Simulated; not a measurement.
In plane-wave PAW r²SCAN, YNi₂ in the cubic Laves (MgCu2 type) structure (Fd-3m) relaxes to a = 7.122 Å. Its formation energy from the elements is -0.38 eV/atom, with no fitted shifts.

Electronic character: metallic (no gap). Gap from r²SCAN with spin–orbit coupling: none (metallic). The magnetic state found is non-magnetic (starting moments vanished).

An equation-of-state fit gives a bulk modulus of 1290 kbar. Bader charges are Ni -0.74, Y +1.48 e.

The workflow started from an entry of the Crystallography Open Database (COD). Whether it is the stable phase at ambient conditions was not checked. The r²SCAN relaxation kept the symmetry of its start; its stability against distortions is not shown here. The workflow began spin-polarised and lost its moments. The references are the lowest solids computed at this level, not always the standard phases. Scalar-relativistic: spin–orbit coupling is off unless named, which matters more the heavier the elements.

Potentials: the later of the program's two PAW sets.
